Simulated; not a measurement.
With r²SCAN in a plane-wave PAW code, BaMoO3 in the cubic perovskite structure (Pm-3m) relaxes to a = 4.039 Å. Ba has 12 nearest neighbours from 2.86 Å (cuboctahedral); Mo has 6 nearest neighbours from 2.02 Å (octahedral). Against the elements it lies at -2592 meV/atom, with no fitted shifts.

Electronic character: metallic (no gap).

The workflow started from a Materials Project entry (that database holds measured and hypothetical structures alike); the Crystallography Open Database copy checked does not list it. Its standing as an ambient phase is unchecked. The cell was relaxed with r²SCAN under the symmetry of its start; its stability against distortions is not shown here. The run is not spin-polarised. No Hubbard U is applied. The references are the lowest solids computed at this level, not always the standard phases (solids in place of the gases). Scalar-relativistic: spin–orbit coupling is off unless named, which matters more the heavier the elements.

Potentials: the later of the program's two PAW sets.
